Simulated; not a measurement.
**Electric field gradients in MnSb**

The cell is an entry of the Crystallography Open Database (COD), ions relaxed with PBE at fixed cell.

```xyz
4
Lattice="4.1300 0.0000 0.0000 -2.0650 3.5767 0.0000 0.0000 0.0000 5.8000" Properties=species:S:1:pos:R:3 pbc="T T T"
Mn    0.0000    0.0000    0.0000
Mn    0.0000    0.0000    2.9000
Sb    0.0000    2.3845    1.4500
Sb    2.0650    1.1922    4.3500
```

Atoms are numbered from 1 in the order listed; like atoms form one site, named after its first atom.

The numbers come from a DFT calculation (PBE, plane waves and PAW, scalar-relativistic, collinear spin, 420 eV cutoff, Γ-centred 9×9×6 k-points, Fermi–Dirac smearing 0.05 eV). Start moments as typed (μB): 4 -4 0 0 by atom.

C_Q = eQV_zz/h, which is 24.18 MHz for Q = 1 b and V_zz = 10²¹ V/m²; η = (V_xx − V_yy)/V_zz. Directions are in the Cartesian axes of the cell vectors above, for the atom listed; none is given where the gradient is under 0.02 or η is above 0.95.

```json
{"site": "Mn", "first atom": "1", "first shell": "6 Sb at 2.79 Å, 2 Mn at 2.90 Å", "V_zz (10²¹ V/m²)": "-1.79", "η": "0.00", "direction of V_zz (x, y, z)": "0.00 0.00 1.00"}
{"site": "Sb", "first atom": "3", "first shell": "6 Mn at 2.79 Å", "V_zz (10²¹ V/m²)": "10.51", "η": "0.00", "direction of V_zz (x, y, z)": "0.00 0.00 1.00"}
```

An axis of threefold or higher order runs through Mn and Sb, so V_zz lies along it and η is zero.

Runs of this kind can end above the lowest electronic state. With no gap above 0.1 eV, as in a metal, the gradients can converge slowly in k. Without spin–orbit coupling (the program notes it for Sb) the gradients can shift by some per cent, and by up to a factor of two, as the program warns. With these PAW files V_zz is typically within 2 to 3 % of all-electron values, but misses above 10 % occur on Sb. The magnetic order is the one that the run reached from its start moments, not necessarily the measured one; the program found signs of a lower order.

The run behind this (4 atoms in its input) took 42 s (wall time) on one thread of Arm Neoverse V2, with a peak memory of 0.66 GiB. The command was `dft run input.yaml --threads 1 --pin off --max-ram 3072MiB --backend cpu --events-out ev --progress --plain --runs-dir out`. The host was shared with other jobs. The program was a development build.
